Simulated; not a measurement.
Consider the following.

Starting cell, hypothetical TaAs (CsCl type):

```
CELL_PARAMETERS angstrom
      6.42904     0.00000     0.00000
      0.00000     3.21452     0.00000
      0.00000     0.00000     3.21452
ATOMIC_POSITIONS crystal
  Ta 0.00000 0.00000 0.00000
  Ta 0.50000 0.00000 0.00000
  As 0.25000 0.50000 0.50000
  As 0.75000 0.50000 0.50000
```

A phonon eigenvector at X = (0.5, 0.0, 0.0) is frozen into this cell: atom i moves by Q times the vector below, so Q is the largest atomic displacement, in Å. The cell is held. It is one choice among 2 degenerate patterns. (q is in reciprocal vectors of the primitive cell; the cell shown is doubled to hold the pattern.)

```
atom      x      y       z
----  -----  -----  ------
Ta1   0.000  0.000   1.000
Ta2   0.000  0.000  -1.000
```

Atoms not listed stay in place.

These are PBE (plane waves to 420 eV, PAW, scalar-relativistic) values and carry that method's errors. k mesh 7×14×14 (Γ-centred), Fermi-Dirac smearing 0.05 eV. E stands for the smeared free energy. With partly filled bands, energies and forces of such displacements shift with the k mesh and the smearing. Spin-orbit coupling is left out, though Ta is heavy. TaAs is run without spin polarisation. TaAs was placed on the CsCl prototype; in this space group it isn't among the measured cells at hand, so it is a hypothetical phase, unless it forms under other conditions. TaAs was relaxed with its symmetry unable to fall. ΔE is measured from the undisplaced structure.

The scan covers Q from -0.180 to 0.180 Å in 13 points.

**Question.** Which space group does the distorted structure have?

**Answer.** Pmma (No. 51), lowered from Pm-3m.

**Question.** What is the energy change at Q = 0.180 Å?

**Answer.** 175 meV/cell.

**Question.** What harmonic wavenumber does the curvature at Q = 0 give?

**Answer.** 91 cm⁻¹.

(A displaced cell: forces are minus the slopes of the energy, force constants its curvatures, and phonons follow from these.)
